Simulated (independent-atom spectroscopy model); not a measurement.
## Electron backscattering and penetration of Ba₃NaRu₂O₉

Material: Ba₃NaRu₂O₉, density 5.748 g/cm³ (from a DFT-relaxed cell). Monte Carlo simulation with 6000 electron tracks, free-atom Dirac elastic cross sections and the Joy-Luo stopping power; no straggling, secondaries or channelling.

Beam tilt 0° from the normal.

```csv
beam (keV),backscatter coefficient,mean exit energy / beam energy,depth holding 99 % of tracks (nm),median deposition depth (nm),radius holding 90 % of exits (nm)
7,0.34,0.70,300,93,160
30,0.35,0.71,3200,940,1800
50,0.36,0.72,7200,2200,4000
```

Run: 2.9 s of CPU time on 1 thread of Intel(R) Xeon(R) Processor @ 2.60GHz (shared host), peak memory 0.87 GiB.
